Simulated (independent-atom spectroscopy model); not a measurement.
Electron-excited X-ray lines of LiHoW₂O₈

Material: LiHoW₂O₈, density 7.311 g/cm³ (from a DFT-relaxed cell). Calculated thin-foil intensities (RBEB ionisation, xraylib yields and rates) for an ideal detector. Only a fixed set of main lines is modelled (Kα, Kβ; from Sc Lℓ, Lη, Lα, Lβ1-4,6,15, Lγ1-3; from Gd Mα and Mβ, which are rough), and Siegbahn partners within 80 eV are merged at their weighted mean. Lines under 0.5 % are left out.

Conditions: 80 keV beam, spectrum up to 10 keV.

```tsv
energy (keV)	assignment	relative intensity
0.525	O Kα1,2	100.0
1.348	Ho Mα1,2	25.5
1.388	Ho Mβ	9.0
1.773	W Mα1,2	76.0
1.834	W Mβ	23.9
5.943	Ho Lℓ	0.81
6.716	Ho Lα1,2	18.9
7.387	W Lℓ	1.7
7.471	Ho Lβ4	1.6
7.526	Ho Lβ1	8.2
7.653	Ho Lβ3	2.1
7.910	Ho Lβ2,15	3.2
8.391	W Lα1,2	36.4
8.757	Ho Lγ1	1.4
9.072	Ho Lγ2,3	0.90
9.525	W Lβ4	2.4
9.672	W Lβ1	15.9
9.819	W Lβ3	3.0
9.960	W Lβ2,15	6.5
```

Q: How do the shares of the listed intensity compare with the atomic fractions?

A: W: 49.1 % of the intensity, 16.7 % of the atoms; O: 29.6 % of the intensity, 66.7 % of the atoms; Ho: 21.3 % of the intensity, 8.3 % of the atoms. Ionisation cross sections and fluorescence yields differ from line to line. No peak is listed for Li (not excited, outside the range or under the cut).
